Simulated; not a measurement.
Here is the system:

Cr:
```
Cr
1.0
    2.86561     0.00000     0.00000
    0.00000     2.86561     0.00000
    0.00000     0.00000     2.86561
Cr
2
Direct
  0.00000   0.00000   0.00000
  0.50000   0.50000   0.50000
```
The run is spin-polarised.

This is the PBE-relaxed structure.

All from PBE in a plane-wave PAW code, unless another level is named. Predict the magnetic order.

antiferromagnetic.

Space group Im-3m (bcc (W type)). Symmetry was held in the PBE relaxation, as lowered by the spin order. Magnetic state: antiferromagnetic, chosen from 4 collinear starts compared on coarse meshes (ties went to the first, and starts can fall back to one state), not a proven ground state. Textbook magnetic order: a spin-density-wave antiferromagnet.

Potentials: the earlier of the program's two PAW sets.
